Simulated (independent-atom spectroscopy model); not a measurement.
# X-ray reflectivity of In₂O₃ / AlAs / Si

Simulated: specular X-ray reflectivity by Parratt recursion with Névot-Croce roughness and Henke factors; no beam divergence or background; θ is the grazing angle of incidence, not 2θ. Photon energy 8047.8 eV; layers from the top.

```csv
layer,density (g/cm³),thickness (nm),roughness of its top (nm)
In₂O₃,6.85,15.4,0.35
AlAs,3.63,3.67,0.57
Si,2.33,substrate,0.8
```

| θ (°) | log₁₀ R |
| --- | --- |
| 0.1 | -0.02 |
| 0.15 | -0.03 |
| 0.2 | -0.05 |
| 0.25 | -0.07 |
| 0.3 | -0.12 |
| 0.35 | -0.26 |
| 0.4 | -0.71 |
| 0.45 | -1.61 |
| 0.5 | -1.49 |
| 0.55 | -1.53 |
| 0.6 | -1.83 |
| 0.65 | -2.32 |
| 0.7 | -2.55 |
| 0.75 | -2.37 |
| 0.8 | -2.33 |
| 0.85 | -2.51 |
| 0.9 | -2.94 |
| 0.95 | -3.34 |
| 1 | -3.03 |
| 1.05 | -2.87 |
| 1.1 | -2.98 |
| 1.15 | -3.36 |
| 1.2 | -3.85 |
| 1.25 | -3.60 |
| 1.3 | -3.38 |
| 1.35 | -3.42 |
| 1.4 | -3.68 |
| 1.45 | -4.08 |
| 1.5 | -4.12 |
| 1.55 | -3.92 |
| 1.6 | -3.87 |
| 1.65 | -3.99 |
| 1.7 | -4.24 |
| 1.75 | -4.48 |
| 1.8 | -4.44 |
| 1.85 | -4.32 |
| 1.9 | -4.32 |
| 1.95 | -4.45 |
| 2 | -4.69 |
| 2.05 | -4.85 |
| 2.1 | -4.78 |
| 2.15 | -4.69 |
| 2.2 | -4.73 |
| 2.25 | -4.90 |
| 2.3 | -5.12 |
| 2.35 | -5.17 |
| 2.4 | -5.09 |
| 2.45 | -5.07 |
| 2.5 | -5.16 |
| 2.55 | -5.33 |

The reflectivity stays below one half from 0.4° on. Away from its ends the grid shows 8 minima deeper than 0.02 in log₁₀ R, and log₁₀ R is -5.3 at 2.55°.
